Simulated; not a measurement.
Formation energies in the Co–Si system, lowest calculated structure of each composition. All values below come from PBEsol (plane waves to 420 eV, PAW, scalar-relativistic). Element references, the lowest calculated here: Co (P6₃/mmc, ferromagnetic), Si (Fd-3m).

```
phase  x(Si)  space group  E_f (eV/atom)
-----  -----  -----------  -------------
Co     0.000      P6₃/mmc           0.00
Co2Si  0.333         Pnma          -0.54
CoSi   0.500         P2₁3          -0.73
CoSi2  0.667        Fm-3m          -0.58
Si     1.000        Fd-3m           0.00
```

Construct the convex hull: which compounds lie on it, and how far above it are the others?

On the hull: Co2Si, CoSi2, CoSi. 

Hull of the energies calculated here, no anion corrections, zero temperature, no zero-point energy; an uncalculated phase could lie lower. Values are rounded to 0.01 eV/atom. Spin states reached: ferromagnetic, non-magnetic; non-magnetic ones ran without spin or lost their moments; spin orders were not searched systematically.
